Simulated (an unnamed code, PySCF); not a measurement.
## Data sheet of BrPb+ (SMILES [Br][Pb+])

```json
[
 {"quantity": "highest occupied level", "value": "-13.65 eV", "level": "B3LYP/def2-TZVPD, PySCF", "conditions": "[1]"},
 {"quantity": "highest occupied level", "value": "-16.43 eV", "level": "HF/def2-TZVPD, PySCF", "conditions": "[1]"},
 {"quantity": "highest occupied level", "value": "-12.77 eV", "level": "PBE/def2-TZVPD, PySCF", "conditions": "[1]"},
 {"quantity": "highest occupied level", "value": "-13.02 eV", "level": "r2SCAN/def2-TZVPD, PySCF", "conditions": "[1]"},
 {"quantity": "mean static polarisability", "value": "51.0 bohr³", "level": "B3LYP/def2-TZVPD, PySCF", "conditions": "[1]"},
 {"quantity": "mean static polarisability", "value": "49.8 bohr³", "level": "HF/def2-TZVPD, PySCF", "conditions": "[1]"},
 {"quantity": "mean static polarisability", "value": "51.5 bohr³", "level": "PBE/def2-TZVPD, PySCF", "conditions": "[1]"},
 {"quantity": "mean static polarisability", "value": "50.6 bohr³", "level": "r2SCAN/def2-TZVPD, PySCF", "conditions": "[1]"},
 {"quantity": "orbital gap", "value": "4.63 eV", "level": "B3LYP/def2-TZVPD, PySCF", "conditions": "[1]"},
 {"quantity": "orbital gap", "value": "10.49 eV", "level": "HF/def2-TZVPD, PySCF", "conditions": "[1]"},
 {"quantity": "orbital gap", "value": "3.35 eV", "level": "PBE/def2-TZVPD, PySCF", "conditions": "[1]"},
 {"quantity": "orbital gap", "value": "3.77 eV", "level": "r2SCAN/def2-TZVPD, PySCF", "conditions": "[1]"},
 {"quantity": "vertical electron affinity (to the doublet; negative means unbound)", "value": "6.68 eV", "level": "CCSD(T)/CBS(def2-TZVPPD,def2-QZVPPD), the unnamed code", "conditions": "[2]"},
 {"quantity": "vertical ionisation energy (to the doublet)", "value": "16.16 eV", "level": "CCSD(T)/CBS(def2-TZVPPD,def2-QZVPPD), the unnamed code", "conditions": "[2]"}
]
```

[1] gas phase, geometry B3LYP-D3(BJ)/def2-TZVP. [2] geometry B3LYP-D3(BJ)/def2-TZVP (unnamed code). Frozen core, no spin-orbit coupling.

Read each number with its level of theory.
